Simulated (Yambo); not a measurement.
Yambo run on BaAlGeH (space group P3m1, No. 156). The wavefunctions come from this Quantum ESPRESSO step (PBE, PseudoDojo stringent norm-conserving files, scalar-relativistic):

```
&CONTROL
  calculation = 'nscf'
  pseudo_dir = './pseudo'
  outdir = './out'
/
&SYSTEM
  ibrav = 0
  nat = 4
  ntyp = 4
  ecutwfc = 124.0
  ecutrho = 496.0
  occupations = 'fixed'
  force_symmorphic = .true.
  nbnd = 381
/
&ELECTRONS
  conv_thr = 4e-09
  diago_full_acc = .true.
  diago_thr_init = 1e-08
/
ATOMIC_SPECIES
H 1.0080 H.upf
Al 26.9815 Al.upf
Ge 72.6300 Ge.upf
Ba 137.3270 Ba.upf
CELL_PARAMETERS angstrom
  4.330161664209   0.000000000000   0.000000000000
 -2.165080832104   3.750030003698   0.000000000000
  0.000000000000   0.000000000000   5.080975226000
ATOMIC_POSITIONS crystal
H   0.000000000000   0.000000000000   0.979159304800
Al   0.000000000000   0.000000000000   0.636508466400
Ge   0.666666666667   0.333333333333   0.552402877200
Ba   0.333333333333   0.666666666667   0.097929351700
K_POINTS automatic
3 3 2 0 0 0
```

Yambo input:

```
rim_cut
gw0
dyson
el_el_corr
HF_and_locXC
ppa
em1d
RandQpts= 1000000
RandGvec= 1 Ry
EXXRLvcs= 124 Ry
VXCRLvcs= 496 Ry
Chimod= "HARTREE"
% BndsRnXp
 5 | 380 |
%
NGsBlkXp= 15 Ry
% LongDrXp
 1.0 | 1.0 | 1.0 |
%
PPAPntXp= 27.2114 eV
% GbndRnge
 1 | 380 |
%
GTermKind= "BG"
DysSolver= "n"
ExtendOut
% QPkrange
 1 | 1 | 18 | 19 |
 2 | 2 | 18 | 19 |
 5 | 5 | 18 | 19 |
 6 | 6 | 18 | 19 |
%
```

k points by index: 1 = Γ, 2 = A, 5 = K, 6 = H.

Resulting energies as the program prints them:

```
#    K-point    Band    Eo [eV]    E [eV]    E-Eo [eV]    Vxc [eV]    Vnlxc [eV]    Sc|Eo [eV]    Sc|E [eV]    dSc/dw|Eo [eV]    Re(Z)    Im(Z)
#
    1    18    -0.519634    -1.125181    -0.605547    -10.98090    -12.46320    0.706806    0.876752    -7.635748    0.780875    -0.001589
    1    19    1.133107    0.962722    -0.170385    -10.20975    -6.416616    -4.010218    -3.963517    -7.463653    0.784751    -0.001564
    2    18    0.000000    -0.524712    -0.524712    -10.90707    -12.13300    0.552175    0.701217    -7.728154    0.778810    -0.001603
    2    19    1.395784    1.278991    -0.116793    -11.00853    -7.004513    -4.153197    -4.120808    -7.554073    0.782710    -0.001553
    5    18    -0.702026    -1.227141    -0.525115    -10.34689    -11.60267    0.581389    0.730672    -7.734658    0.778665    -0.001641
    5    19    1.227160    0.988040    -0.239120    -9.266015    -5.695940    -3.872854    -3.809195    -7.247691    0.789670    -0.001539
    6    18    -0.419460    -0.996372    -0.576912    -10.47943    -11.93298    0.713663    0.876640    -7.686020    0.779750    -0.001625
    6    19    3.363298    3.279354    -0.083945    -9.211393    -4.711538    -4.605830    -4.583800    -7.155048    0.791798    -0.001646
```
(The two width columns are left out.) Convergence of these settings isn't established.

Spin-orbit coupling is not included.

Geometry relaxed with PBEsol.
